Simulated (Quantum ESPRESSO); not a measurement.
**BaAlSiH (P3m1) under strain**

```
AlBaHSi
1.0
    4.33423     0.00000     0.00000
   -2.16711     3.75355     0.00000
    0.00000     0.00000     5.26255
Ba Al Si H
1 1 1 1
Direct
  0.00000   0.00000   0.00044
  0.66667   0.33333   0.46525
  0.33333   0.66667   0.54231
  0.66667   0.33333   0.13491
```
Geometry: a computed entry of the Materials Project; it was not checked against measured cells. It is BaAlSiH in P3m1; whether this form has been observed was not checked. Stability against distortions was not tested.

Isotropic strain: all lattice vectors are scaled together, so the volume changes by about three times as much; fractional positions kept.

Method: field gradients by the PAW reconstruction of the field gradient on a scalar-relativistic PBE ground state (a modified build of Quantum ESPRESSO, JTH datasets), 30 Ha, k-mesh 6×6×4 through Γ. Values are those of the named site's first atom. Cores are frozen. Against all-electron runs on small test molecules, this scheme's |Vzz| missed by −7 % on Al, −6 % on Si, −3 to +1 % on H. Ba had no test against all-electron runs. Spin–orbit coupling is left out, a limit on Ba. The structure is static (0 K, no zero-point motion).

Unchanged cell: Vzz Ba (a.u.) = 0.366, Vzz Al (a.u.) = 0.125, Vzz Si (a.u.) = -0.133, Vzz H (a.u.) = 0.048.

### Question
How do these values move along the path (lattice scale factor: 0.98, 1.02)?

### Answer
```json
[
 {"lattice scale factor": "0.98", "Vzz Ba (a.u.)": "0.393", "Vzz Al (a.u.)": "0.132", "Vzz Si (a.u.)": "-0.097", "Vzz H (a.u.)": "0.055"},
 {"lattice scale factor": "1", "Vzz Ba (a.u.)": "0.366", "Vzz Al (a.u.)": "0.125", "Vzz Si (a.u.)": "-0.133", "Vzz H (a.u.)": "0.048"},
 {"lattice scale factor": "1.02", "Vzz Ba (a.u.)": "0.341", "Vzz Al (a.u.)": "0.119", "Vzz Si (a.u.)": "-0.168", "Vzz H (a.u.)": "0.042"}
]
```
